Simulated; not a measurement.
**PtPb3: course of a relaxation**

Theory: DFT PBE, scalar-relativistic, plane waves, PAW. Settings: 420 eV cutoff, 12×12×12 k-mesh, Gaussian smearing of 0.10 eV, no spin polarisation.

What was changed in Zn3Pt: Zn → Pb on all its sites, cell and atoms relaxed.

Spin–orbit coupling is left out, which can shift energies with elements as heavy as these.

Command:

```bash
dft run input.yaml --threads 1 --pin off --max-ram 2560MiB --backend cpu --events-out ev --progress --plain --runs-dir out
```

Input:

```yaml
crystal:
  lattice:
    - [-2.4628197183, 2.4628197183, 4.2690086156]
    - [2.4628197183, -2.4628197183, 4.2690086156]
    - [2.4628197183, 2.4628197183, -4.2690086156]
  atoms:
    - { symbol: Pb, position: [0.75, 0.25, 0.5] }
    - { symbol: Pb, position: [0.25, 0.75, 0.5] }
    - { symbol: Pb, position: [0.5, 0.5, 0.0] }
    - { symbol: Pt, position: [0.0, 0.0, 0.0] }
basis:
  ecutwfc: 420
kpoints:
  mp_grid: { grid: [12, 12, 12] }
hamiltonian:
  xc: pbe
scf:
  occupations: { method: gaussian, width: 0.1 }
output:
  forces: true
  stress: true
  eigenvalues: true
relax:
  adjacent_minimum: "off"
  f_tol: 0.01
  max_steps: 60
  cell: { stress_tol: 0.1 }
```

F is the free energy. Steps run on the plane waves of an earlier cell, but the last one, and at times one on the way, on a freshly chosen basis, so a repeated geometry can differ a little in energy.

Steps:

| step | F − F(1) (eV) | largest force component (eV/Å) | V (Å³/atom) | P (GPa) |
| --- | --- | --- | --- | --- |
| 1 | 0.0000 | 0.000 | 25.894 | 0.18 |
| 2 | -0.0053 | 0.000 | 26.034 | -0.15 |
| 3 | -0.0092 | 0.000 | 25.761 | 0.58 |
| 4 | -0.0113 | 0.000 | 26.031 | -0.11 |
| 5 | -0.0114 | 0.000 | 25.984 | 0.00 |
| 6 | -0.0114 | 0.000 | 25.984 | 0.00 |

Relaxed structure:

```yaml
crystal:
  lattice:
    - [-2.41907, 2.41907, 4.44021]
    - [2.41907, -2.41907, 4.44021]
    - [2.41907, 2.41907, -4.44021]
  atoms:
    - { symbol: Pb, position: [0.75000, 0.25000, 0.50000] }
    - { symbol: Pb, position: [0.25000, 0.75000, 0.50000] }
    - { symbol: Pb, position: [0.50000, 0.50000, 0.00000] }
    - { symbol: Pt, position: [0.00000, 0.00000, 0.00000] }
```

The structure is tetragonal, space group I4/mmm (No. 139). Conventional cell: a = 4.838 Å, b = 4.838 Å, c = 8.880 Å, α = 90.00°, β = 90.00°, γ = 90.00°. Pb (site symmetry -4m2) has 8 Pb at 3.28 to 3.42 Å and 4 Pt at 3.28 Å as nearest neighbours. Pb (site symmetry 4/mmm) has 8 Pb at 3.28 Å and 4 Pt at 3.42 Å as nearest neighbours. Pt (site symmetry 4/mmm) is surrounded by 12 Pb at 3.28 to 3.42 Å.

The run converged. Time: 4.1 min on 1 thread of Arm Neoverse V1, with other jobs on the host, peak memory 0.71 GiB.